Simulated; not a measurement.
ZnPd (L1₀ or tetragonal B2, space group No. 123), PBE in a plane-wave PAW code, all energies at zero smearing, with the estimated change up to a 700 eV cutoff added, with one set of potentials and settings (totals compare only within such a set). Cell of 2 atoms (1 Zn, 1 Pd): -10293.012 eV.

```json
[
 {"element": "Zn", "reference phase": "C2/m, 3 atoms in the cell", "E (eV/atom)": "-3319.0295"},
 {"element": "Pd", "reference phase": "Fm-3m, 1 atoms in the cell", "E (eV/atom)": "-6972.8544"}
]
```

Formation energy per atom, worked out: (-10293.012 − 1×(-3319.0295) − 1×(-6972.8544))/2 = -0.564 eV/atom (-54 kJ per mol of atoms), at 0 K, without zero-point energy or fitted corrections.

Space group P4/mmm (L1₀ or tetragonal B2). The workflow started from a Materials Project entry (that database holds measured and hypothetical structures alike); the Crystallography Open Database files this formula in space group No. 123, but the cells were not matched. Whether it is the stable phase at ambient conditions was not checked. Symmetry was held in the PBE relaxation; of distortions, only those at the zone centre were tested. No spin polarisation was allowed. The references are the lowest solids computed at this level, not always the standard phases.

Potentials: the later of the program's two PAW sets.
